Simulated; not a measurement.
The relaxed structure here is a generated cell of ZnCu: the first start was made by placing the elements on the sites of a structure type, and the end was not matched to a known phase here, so it may be hypothetical. Known forms of ZnCu include space group No. 221.

One starting cell of ZnCu (a generated cell, ZnCu built in the AFLOW prototype AB_hP6_191_f_ad (B35, as in CoSn)) was relaxed twice with the program (plane waves, PAW, scalar-relativistic): with PBEsol at 420 eV and with PBE at 420 eV. The PBEsol result:

```cif
data_Cu3Zn3
_chemical_formula_sum 'Zn3 Cu3'
_space_group_name_H-M_alt 'P 1'
_space_group_IT_number 1
_cell_length_a 5.00642
_cell_length_b 5.00642
_cell_length_c 4.07662
_cell_angle_alpha 90.000
_cell_angle_beta 90.000
_cell_angle_gamma 120.000
loop_
_space_group_symop_operation_xyz
  'x, y, z'
loop_
_atom_site_label
_atom_site_type_symbol
_atom_site_fract_x
_atom_site_fract_y
_atom_site_fract_z
_atom_site_occupancy
Zn1 Zn 0.50000 0.00000 0.00000 1
Zn2 Zn 0.50000 0.50000 0.00000 1
Zn3 Zn 0.00000 0.50000 0.00000 1
Cu1 Cu 0.00000 0.00000 0.00000 1
Cu2 Cu 0.33333 0.66667 0.50000 1
Cu3 Cu 0.66667 0.33333 0.50000 1
```

```tsv
quantity	PBEsol	PBE
space group	P6/mmm	P6/mmm
volume (Å³/atom)	14.75	15.68
a (Å)	5.006	5.106
c (Å)	4.077	4.166
gap (eV, no spin-orbit coupling)	0.00	0.00
```

Both levels end in the same structure; PBE's volume is 6.3 % larger. Neither column is exact.

No spin polarisation in the result.

The run could not lose the symmetry of its start, so the end can be a saddle point.

All atoms sit on sites fixed by symmetry, so only the cell could relax.

The program is a quantum-chemistry and plane-wave code.
